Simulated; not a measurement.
Phonons of a relaxed structure of Ta by density-functional perturbation theory (low response-accuracy setting, no LO–TO term) at Γ and zone-boundary points with q components 0 or ½ of the primitive reciprocal vectors. Calculation: PBEsol (plane waves to 420 eV, PAW, scalar-relativistic). Γ-centred k-mesh 20×20×20, Fermi–Dirac smearing 0.05 eV. The values are rounded to 5 cm⁻¹; in metals and narrow-gap cells they move by 10 % and more with mesh and smearing.

```
CELL_PARAMETERS angstrom
     -1.64098     1.64098     1.64098
      1.64098    -1.64098     1.64098
      1.64098     1.64098    -1.64098
ATOMIC_POSITIONS crystal
  Ta 0.00000 0.00000 0.00000
```

Space group Im-3m (No. 229), bcc (W type).

Is this structure dynamically stable at those wavevectors?

No instability shows at these points (nothing beyond 15i cm⁻¹, the threshold used here). Other wavevectors were not sampled, so this does not prove stability.

Give the phonon wavenumbers.


| q | wavenumbers (cm⁻¹; i marks imaginary) |
|---|---|
| Γ | 0 (×3) |
| N (½, 0, 0) | 95, 140, 145 |
| H (½, ½, ½) | 165 (×3) |

No spin polarisation in the result.
